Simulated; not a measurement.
The cell whose phonons are given is a generated cell of SiNi: the first start was made by placing the elements on the sites of a structure type, and the end was not matched to a known phase here, so it may be hypothetical. Known forms of SiNi include space group No. 62.

Phonons of a relaxed structure of SiNi by density-functional perturbation theory (low response-accuracy setting, no LO–TO term) at Γ and zone-boundary points with q components 0 or ½ of the primitive reciprocal vectors. All values below come from PBEsol (plane waves to 420 eV, PAW, scalar-relativistic). Γ-centred k-mesh 18×18×18, Fermi–Dirac smearing 0.05 eV. The values are rounded to 5 cm⁻¹; in metals and narrow-gap cells they move by 10 % and more with mesh and smearing.

```
CELL_PARAMETERS angstrom
      0.00000     2.34152     2.34152
      2.34152     0.00000     2.34152
      2.34152     2.34152     0.00000
ATOMIC_POSITIONS crystal
  Ni 0.00000 0.00000 0.00000
  Si 0.50000 0.50000 0.50000
```

Space group Fm-3m (No. 225), rock salt type.

```tsv
q	wavenumbers (cm⁻¹; i marks imaginary)
Γ	0 (×3), 240 (×3)
L (½, 0, 0)	125, 130 (×2), 275 (×2), 285
X (½, ½, 0)	330i, 150i (×2), 255 (×2), 300
```

It is dynamically unstable: imaginary modes at X (½, ½, 0) (330i cm⁻¹).

Following the mode at X (½, ½, 0): The pattern moves Ni by 0.62, Si by 1.00 (largest amplitude of each element, relative to the largest of all) and lowers the symmetry to P4/nmm (No. 129) in a cell of 4 atoms. On relaxation it does not go back: it reaches P4/nmm (No. 129), 0.51 eV/atom below the parent; volume -11.7 %.

Space group P4/nmm, origin choice 1 (No. 129); a = b = 3.1176 Å, c = 4.6665 Å, α = β = γ = 90.00°

```json
[
 {"atom": "Ni", "site": "2c", "symmetry": "4mm", "x": "0.0000", "y": "0.5000", "z": "0.3436"},
 {"atom": "Si", "site": "2c", "symmetry": "4mm", "x": "0.5000", "y": "0.0000", "z": "0.1569"}
]
```

No spin polarisation in the result. A magnetic state may lie lower.
